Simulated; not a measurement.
A starting guess for CaF$_{2}$:

```yaml
crystal:
  lattice:
    - [5.29867, 0.00000, 0.00000]
    - [0.00000, 5.29867, 0.00000]
    - [0.00000, 0.00000, 3.41237]
  atoms:
    - { symbol: Ca, position: [0.00000, 0.00000, 0.00000] }
    - { symbol: Ca, position: [0.50000, 0.50000, 0.50000] }
    - { symbol: F, position: [0.30496, 0.30496, 0.00000] }
    - { symbol: F, position: [0.80496, 0.19504, 0.50000] }
    - { symbol: F, position: [0.19504, 0.80496, 0.50000] }
    - { symbol: F, position: [0.69504, 0.69504, 0.00000] }
```

**Question.** What pressure and largest force component does the unnamed program at the r²SCAN level (PAW) find here?

**Answer.** 0.3 GPa and 0.06 eV/Å.

**Question.** Cell and atoms are relaxed under the start's symmetry. What changes?

**Answer.** The volume shrinks by 0.7 % and the energy changes by -11 meV/atom; space group P4_2/mnm. Structure at the end of this first relaxation, on a coarse k-mesh:
```yaml
crystal:
  lattice:
    - [5.16712, 0.00000, 0.00000]
    - [0.00000, 5.16712, 0.00000]
    - [0.00000, 0.00000, 3.56290]
  atoms:
    - { symbol: Ca, position: [0.00000, 0.00000, 0.00000] }
    - { symbol: Ca, position: [0.50000, 0.50000, 0.50000] }
    - { symbol: F, position: [0.30753, 0.30753, 0.00000] }
    - { symbol: F, position: [0.80753, 0.19247, 0.50000] }
    - { symbol: F, position: [0.19247, 0.80753, 0.50000] }
    - { symbol: F, position: [0.69247, 0.69247, 0.00000] }
```

A made-up cell: these elements were put on the sites of a structure type; neither database checked (COD, Materials Project) lists it. It is not the phase usual at ambient conditions (space group No. 225). The r²SCAN relaxation kept the symmetry of its start; whether a distortion lowers the energy is not shown.

Potentials: the earlier of the program's two PAW sets. The files were generated under PBE; for other functionals the program regenerates the frozen cores, and for LDA and PBEsol the local potential too.
